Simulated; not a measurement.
Relaxed-ion elastic tensor of Yb (fcc (Cu type), Fm-3m) in GPa (Voigt order), DFT-r²SCAN with PAW potentials; density 8.18 g/cm³, 35.13 Å³ per atom.

```
21.7  18.3  18.3   0.0   0.0   0.0
18.3  21.7  18.3   0.0   0.0   0.0
18.3  18.3  21.7   0.0   0.0   0.0
 0.0   0.0   0.0  20.4   0.0   0.0
 0.0   0.0   0.0   0.0  20.4   0.0
 0.0   0.0   0.0   0.0   0.0  20.4
```

### Question
Is the crystal mechanically stable?

### Answer
Yes: the smallest eigenvalue of C is 3.4 GPa.

### Question
Work out the Voigt and Reuss bounds. Is their mean of use?

### Answer
K_V = 19.4, K_R = 19.4; G_V = 13.0, G_R = 3.8 GPa. The bounds lie so far apart that a Hill average or a Debye temperature from it would say little.

Symmetry was held in the r²SCAN relaxation. The workflow began spin-polarised and lost its moments. The volume moved by -15 % from the start of the relaxation, which was close to the measured cell: this level makes Yb far too dense, and the constants are those of the compressed cell. The 4f shell is in the valence. No Hubbard U is applied. The gap is close to zero (0.02 eV on the relaxation's 10×10×10 mesh), so shear constants depend on the k-mesh and smearing (Fermi–Dirac, 0.1 eV here). Scalar-relativistic: spin–orbit coupling is off unless named, which matters more the heavier the elements.

Potentials: the later of the program's two PAW sets.
